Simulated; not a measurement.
## AcP, relaxed from a CuPt-type start to space group Fm-3m (read at 0.02 Å)

The computed numbers are results of r²SCAN, scalar-relativistic (no spin polarisation) in a plane-wave PAW code at 600 eV, 10×10×10 k-mesh, Gaussian smearing of 0.05 eV. The datasets are the program's generated set soft_2.

```xyz
2
Lattice="2.2320 1.2886 3.6448 -2.2320 1.2886 3.6448 0.0000 -2.5773 3.6448" Properties=species:S:1:pos:R:3 pbc="T T T"
Ac    0.0000    0.0000    5.4671
P     0.0000    0.0000    0.0000
```

This is a trial structure made by placing the elements on a prototype's sites, so it needn't be the stable form.

The cell is relaxed to zero pressure at this level.

Path: Γ–X–U | K–Γ–L–W–X, with Γ = (0.000, 0.000, 0.000), X = (0.500, 0.500, 0.000), U = (0.625, 0.375, 0.000), K = (0.375, 0.000, -0.375), L = (0.500, 0.000, 0.000), W = (0.500, 0.250, -0.250) in reciprocal vectors of the calculation's cell.

Is it a metal or an insulator, and if it has a gap, where are the band edges on this path?

An insulator with a gap of 0.39 eV on the path, the valence band topping at Γ and the conduction band bottoming at X; the smallest direct gap is 0.51 eV.

Levels between -5 and 3 eV from the Fermi level at the path's named points:
| point | below E_F (eV) | above E_F (eV) |
| --- | --- | --- |
| Γ | -0.19 -0.19 -0.19 | 2.15 2.15 2.15 |
| X | -0.87 -0.32 -0.32 | 0.19 |
| U and K | -1.75 -1.06 -0.96 | 1.63 |
| L | -3.29 -1.78 -1.78 |  |
| W | -1.93 -0.96 -0.96 | 2.81 2.81 |

Formal charges Ac³⁺, P³⁻ balance and leave closed shells on every ion, so a band insulator is expected, and the gap is 0.39 eV.

No spin–orbit coupling, a notable omission for heavy elements.

Time and hardware: the r2SCAN single point behind this (2 atoms in its input) took 1.9 min of wall time on 2 threads (processor not recorded). The program was a development build.
